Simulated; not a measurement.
AlN:
Space group P6₃mc (No. 186); a = 3.078 Å, b = 3.078 Å, c = 9.968 Å, α = 90.00°, β = 90.00°, γ = 120.00°

| atom | site | symmetry | x | y | z |
|---|---|---|---|---|---|
| Al | 2a | 3m. | 0.0000 | 0.0000 | 0.0015 |
| Al | 2b | 3m. | 0.3333 | 0.6667 | 0.2504 |
| N | 2a | 3m. | 0.0000 | 0.0000 | 0.3119 |
| N | 2b | 3m. | 0.3333 | 0.6667 | 0.0619 |

Relaxed at zero pressure with plane-wave PAW LDA.

Problem. The volume is raised by 6 % and shape and atoms relax at that volume. What pressure results, and how do the axes share the change?

Solution. -10.9 GPa; a 1.9 %, b 1.9 %, c 2.1 %; the energy rises by 22 meV/atom.

Problem. The gap sampled on the k-mesh is 3.97 eV before. And after?

Solution. 3.90 eV.

Problem. Give the new structure.

Solution. 
Space group P6₃mc (No. 186); a = 3.137 Å, b = 3.137 Å, c = 10.173 Å, α = 90.00°, β = 90.00°, γ = 120.00°

```csv
atom,site,symmetry,x,y,z
Al,2a,3m.,0.0000,0.0000,0.0014
Al,2b,3m.,0.3333,0.6667,0.2503
N,2a,3m.,0.0000,0.0000,0.3120
N,2b,3m.,0.3333,0.6667,0.0620
```

The phase is kept; no other phase was compared at this pressure.

Space group P6_3mc. The cell is a constructed one: a structure type filled with these elements. Its sites differ from those of the usual phase in this space group: another stacking or structure type. The cell was relaxed with LDA under the symmetry of its start; phonons on a q-mesh show no instability.

Potentials: the later of the program's two PAW sets.
